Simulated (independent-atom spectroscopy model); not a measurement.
**Photoelectron survey of MgNi₃C**

Material: MgNi₃C, density 6.383 g/cm³ (from a cell in the Crystallography Open Database). Simulated survey. Each area is atoms × Dirac-Hartree-Slater cross section × dipole angular factor (unpolarised light) × TPP-2M mean free path, with flat transmission and tabulated elemental binding energies, so there are no chemical shifts. The TPP-2M gap parameter is set to 0, which shortens the paths if the solid is an insulator. At this photon energy non-dipole terms are ignored and TPP-2M is extrapolated. Listed are full shells bound by more than 14 eV, with kinetic energy above 150 eV and area above 1 % of the strongest (a doublet is listed only if both partners pass the cuts on binding and kinetic energy, and then whole if its stronger partner passes 1 %); Auger lines and the 2s levels of N, O and F are left out, and shallow levels are bands in real solids.

Input settings:

```yaml
task: "xps"
elements: ["Mg", "Ni", "C"]
counts: [1, 3, 1]
density: 6.383   # g/cm^3
photon_energy: 2984.3   # eV
source_analyser_angle: 54.7   # deg
valence_electrons: 36
tpp_gap_parameter: 0.0   # eV
```

Conditions: photon energy 2984.3 eV, 54.7° between source and analyser.

| binding energy (eV) | assignment | relative intensity |
| --- | --- | --- |
| 66.2 | Ni 3p3/2 | 14.8 |
| 68.0 | Ni 3p1/2 | 7.8 |
| 88.6 | Mg 2s | 2.2 |
| 110.8 | Ni 3s | 14.3 |
| 284.2 | C 1s | 2.6 |
| 852.7 | Ni 2p3/2 | 100.0 |
| 870.0 | Ni 2p1/2 | 52.4 |
| 1008.6 | Ni 2s | 69.8 |
| 1303.0 | Mg 1s | 26.2 |
